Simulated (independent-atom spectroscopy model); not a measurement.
# Li₅Mn₃Ni₂O₁₀: ion backscattering

Material: Li₅Mn₃Ni₂O₁₀, density 4.292 g/cm³ (from a DFT-relaxed cell). Calculated for a thin film: kinematic factor at the mean atomic weight, Rutherford cross section in the laboratory frame with L'Ecuyer screening, area = atoms × cross section. Energy loss, isotope splitting and nuclear resonances are left out, resolution is ideal, and atoms about as light as the ion give no peak.

Conditions: 0.3 MeV ¹H ions, scattering angle 170°.

```
energy (keV)  assignment  relative intensity  kinematic factor  cross section (b/sr)
       167.9          Li                 2.3            0.5597                 0.126
       233.6           O                34.2            0.7786                 0.926
       278.9          Mn               100.0            0.9298                  9.02
       280.2          Ni                83.5            0.9341                  11.3
```
